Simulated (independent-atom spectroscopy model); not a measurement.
# X-ray reflectivity of WS₂ / In / GaN

Calculated: specular X-ray reflectivity by Parratt recursion with Névot-Croce roughness and Henke factors; no beam divergence or background; θ is the grazing angle of incidence, not 2θ. Photon energy 10000 eV; layers from the top.

```
layer  density (g/cm³)  thickness (nm)  roughness of its top (nm)
  WS₂             7.49            9.95                       0.38
   In             7.27            42.8                       0.74
  GaN             6.15       substrate                       0.21
```

| θ (°) | log₁₀ R |
| --- | --- |
| 0.06 | -0.01 |
| 0.07 | -0.01 |
| 0.08 | -0.01 |
| 0.09 | -0.01 |
| 0.1 | -0.02 |
| 0.11 | -0.02 |
| 0.12 | -0.02 |
| 0.13 | -0.02 |
| 0.14 | -0.02 |
| 0.15 | -0.03 |
| 0.16 | -0.03 |
| 0.17 | -0.03 |
| 0.18 | -0.04 |
| 0.19 | -0.04 |
| 0.2 | -0.04 |
| 0.21 | -0.05 |
| 0.22 | -0.05 |
| 0.23 | -0.06 |
| 0.24 | -0.07 |
| 0.25 | -0.08 |
| 0.26 | -0.10 |
| 0.27 | -0.13 |
| 0.28 | -0.18 |
| 0.29 | -0.32 |
| 0.3 | -0.57 |
| 0.31 | -0.76 |
| 0.32 | -1.02 |
| 0.33 | -1.08 |
| 0.34 | -1.15 |
| 0.35 | -1.35 |
| 0.36 | -1.41 |
| 0.37 | -1.35 |
| 0.38 | -1.41 |
| 0.39 | -1.57 |
| 0.4 | -1.65 |
| 0.41 | -1.58 |
| 0.42 | -1.56 |
| 0.43 | -1.65 |
| 0.44 | -1.81 |
| 0.45 | -1.87 |

The reflectivity stays below one half from 0.29° on. Away from its ends the grid shows 2 minima deeper than 0.02 in log₁₀ R, and log₁₀ R is -1.9 at 0.45°.
